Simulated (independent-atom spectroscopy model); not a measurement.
X-ray fluorescence of IrS₂

Material: IrS₂, density 8.401 g/cm³ (from a DFT-relaxed cell). Simulated primary fluorescence of a thick homogeneous sample (Sherman equation, xraylib cascade cross sections); no secondary enhancement or detector response. Only a fixed set of main lines is modelled (Kα, Kβ; from Sc Lℓ, Lη, Lα, Lβ1-4,6,15, Lγ1-3; from Gd Mα and Mβ, which are rough), and Siegbahn partners within 80 eV are merged at their weighted mean. Lines under 1 keV or 0.3 % are left out.

Conditions: 30 keV photons, incidence 30°, take-off 60° from the surface.

| energy (keV) | assignment | relative intensity | depth (μm) |
| --- | --- | --- | --- |
| 1.979 | Ir Mα1,2 | 2.6 | 1.1 |
| 2.052 | Ir Mβ | 0.98 | 1.0 |
| 8.041 | Ir Lℓ | 3.7 | 5.2 |
| 9.167 | Ir Lα1,2 | 100.0 | 6.8 |
| 9.650 | Ir Lη | 1.8 | 7.5 |
| 10.510 | Ir Lβ4 | 14.6 | 8.8 |
| 10.525 | Ir Lβ6 | 1.5 | 8.8 |
| 10.708 | Ir Lβ1 | 79.0 | 9.1 |
| 10.868 | Ir Lβ3 | 18.5 | 9.4 |
| 10.919 | Ir Lβ2,15 | 25.4 | 9.4 |
| 12.513 | Ir Lγ1 | 11.1 | 6.7 |
| 12.841 | Ir Lγ2 | 2.3 | 5.5 |
| 12.924 | Ir Lγ3 | 3.0 | 5.6 |

The depth is the 1/e sampling depth of each line in this geometry.

No peak is listed for S: its lines are not excited, lie outside the range or fall under the cut.
